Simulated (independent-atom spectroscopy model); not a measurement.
## X-ray reflectivity of MgF₂ / CuO / Ga₂O₃ / Al₂O₃

Model calculation of the specular X-ray reflectivity by Parratt recursion with Névot-Croce roughness and Henke factors; no beam divergence or background; θ is the grazing angle of incidence, not 2θ. Photon energy 6930.3 eV; layers from the top.

| layer | density (g/cm³) | thickness (nm) | roughness of its top (nm) |
| --- | --- | --- | --- |
| MgF₂ | 2.86 | 3.04 | 0.7 |
| CuO | 5.58 | 5.93 | 0.18 |
| Ga₂O₃ | 5.52 | 40 | 0.49 |
| Al₂O₃ | 3.95 | substrate | 0.66 |

```csv
θ (°),log₁₀ R
0.07,0.00
0.09,0.00
0.11,-0.01
0.13,-0.01
0.15,-0.01
0.17,-0.01
0.19,-0.01
0.21,-0.01
0.23,-0.01
0.25,-0.02
0.27,-0.02
0.29,-0.02
0.31,-0.03
0.33,-0.04
0.35,-0.05
0.37,-0.12
0.39,-0.68
0.41,-0.66
0.43,-1.24
0.45,-1.16
0.47,-1.24
0.49,-1.76
0.51,-1.77
0.53,-1.64
0.55,-1.90
0.57,-2.45
0.59,-2.31
0.61,-2.16
0.63,-2.37
0.65,-2.99
0.67,-3.09
0.69,-2.74
0.71,-2.78
0.73,-3.23
0.75,-4.46
0.77,-3.62
0.79,-3.34
0.81,-3.48
0.83,-4.01
0.85,-4.73
```

The reflectivity stays below one half from 0.39° on. Away from its ends the grid shows 5 minima deeper than 0.02 in log₁₀ R, and log₁₀ R is -4.7 at 0.85°.
